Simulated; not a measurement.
Consider the following.

Relaxed NaNbO₃ (cubic perovskite):

```
NaNbO3
1.0
    7.82910     0.00000     0.00000
    3.91455     3.91455     0.00000
    0.00000     0.00000     3.91455
Na Nb O
2 2 6
Cartesian
  0.00000   0.00000   0.00000
  3.91455   0.00000   0.00000
  9.78638   1.95728   1.95728
  5.87183   1.95728   1.95728
  9.78638   1.95728   0.00000
  5.87183   1.95728   0.00000
  7.82910   1.95728   1.95728
  3.91455   1.95728   1.95728
  1.95728   0.00000   1.95728
  5.87183   0.00000   1.95728
```

The atoms are displaced by Q × the pattern below (from a DFPT mode at M = (0.5, 0.5, 0.0), largest move 1; Q in Å), at fixed cell. (q is in reciprocal vectors of the primitive cell; the cell shown is doubled to hold the pattern.)

```
atom       x       y      z
----  ------  ------  -----
O7     0.000   1.000  0.000
O8     0.000  -1.000  0.000
O9     1.000   0.000  0.000
O10   -1.000   0.000  0.000
```

Atoms not listed stay in place.

These are LDA (plane waves to 420 eV, PAW, scalar-relativistic) values and carry that method's errors. k mesh 9×9×9 (Γ-centred), Fermi-Dirac smearing 0.05 eV. E stands for the smeared free energy. NaNbO3 is run without spin polarisation. NaNbO3 was relaxed with its symmetry unable to fall. This is a high-temperature form of NaNbO3. ΔE is measured from the undisplaced structure.

The scan covers Q from -0.100 to 0.100 Å in 13 points.

**Question.** Which space group does the distorted structure have?

**Answer.** P4/mmm (No. 123), lowered from Pm-3m.

**Question.** What is the energy change at Q = 0.100 Å?

**Answer.** 197.6 meV/cell.

**Question.** What harmonic wavenumber does the curvature at Q = 0 give?

**Answer.** 408 cm⁻¹.

(For displaced atoms, the force is minus the slope of the energy, and its curvature is a force constant, which sets phonon frequencies.)
